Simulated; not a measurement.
Starting cell, HgF₂ (fluorite):

```yaml
crystal:
  lattice:
    - [0.00000, 5.45310, 5.45310]
    - [2.72655, 0.00000, 2.72655]
    - [2.72655, 2.72655, 0.00000]
  atoms:
    - { symbol: Hg, position: [0.00000, 0.00000, 0.00000] }
    - { symbol: Hg, position: [0.50000, 0.00000, 0.00000] }
    - { symbol: F, position: [0.37500, 0.75000, 0.75000] }
    - { symbol: F, position: [0.87500, 0.75000, 0.75000] }
    - { symbol: F, position: [0.12500, 0.25000, 0.25000] }
    - { symbol: F, position: [0.62500, 0.25000, 0.25000] }
```

The atoms are displaced by Q × the pattern below (from a DFPT mode at L = (0.5, 0.0, 0.0), largest move 1; Q in Å), at fixed cell. It is one choice among 2 degenerate patterns. (q is in reciprocal vectors of the primitive cell; the cell shown is doubled to hold the pattern.)

```csv
atom,x,y,z
F3,-0.285,0.520,-0.805
F4,0.285,-0.520,0.805
F5,-0.285,0.520,-0.805
F6,0.285,-0.520,0.805
```

Atoms not listed stay in place.

Computed with LDA (plane waves to 420 eV, PAW, scalar-relativistic). k mesh 5×10×10 (Γ-centred), Fermi-Dirac smearing 0.05 eV. The energy includes the smearing's −TS. HgF2 was relaxed with its symmetry unable to fall. Spin-orbit coupling is left out, though Hg is heavy. The zero of ΔE is the undisplaced structure.

```
Q (Å)    ΔE (meV/cell)
-------  -------------
-0.2800            450
-0.2333       withheld
-0.1867            197
-0.1400            110
-0.0933             49
-0.0467             12
0.0000               0
0.0467              12
0.0933              49
0.1400             110
0.1867             197
0.2333        withheld
0.2800             450
```

Q: Fit an even polynomial form (powers 2, 4) to the given rows and predict ΔE at Q = -0.2333.

A: Least squares on the 11 given rows: ΔE = (5580)·Q² + (2039)·Q⁴, in meV/cell with Q in Å; root-mean-square residual 0.2 meV/cell. At -0.2333 the fit gives 310 meV/cell; the calculation gives 309 meV/cell, so the interpolation is off by 1 (+0.3 %). The quadratic term alone would give 304 meV/cell.

(A displaced cell: forces are minus the slopes of the energy, force constants its curvatures, and phonons follow from these.)
